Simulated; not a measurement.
A: Ga(MoS₂)₄ (space group F-43m), a = 9.665 Å, b = 9.665 Å, c = 9.665 Å, α = 90.00°, β = 90.00°, γ = 90.00°
B: NaH (rock salt), a = 4.792 Å, b = 4.792 Å, c = 4.792 Å, α = 90.00°, β = 90.00°, γ = 90.00°
C: hypothetical Co (simple cubic), a = 2.2937 Å, b = 2.2937 Å, c = 2.2937 Å, α = 90.00°, β = 90.00°, γ = 90.00°

Scan: energy against volume (even scaling of the relaxed cell, symmetry kept). All come from one method, each on a k mesh of its own. All were relaxed with their symmetry unable to fall. Co was placed on the given prototype; in this space group it isn't among the measured cells at hand, so it is a hypothetical phase, unless it forms under other conditions; the measured ambient cells at hand have space group No. 194 or 225. Ga(MoS2)4 is run without spin polarisation. Relaxed Co ends ferromagnetic. The relaxation of Ga(MoS2)4 began in R3m and ended in this group. Other magnetic orders were not checked, so this need not be the ground state. (This holds for the magnetic or f-shell members.)

Problem. Put the candidates in order of bulk modulus (fitted), highest first, for PBEsol (plane waves to 420 eV, PAW, scalar-relativistic).

Solution. C (153 GPa), A (103 GPa), B (24.0 GPa)

(A scan under strain: stresses follow from slopes of the energy per volume, elastic moduli from its curvatures.)
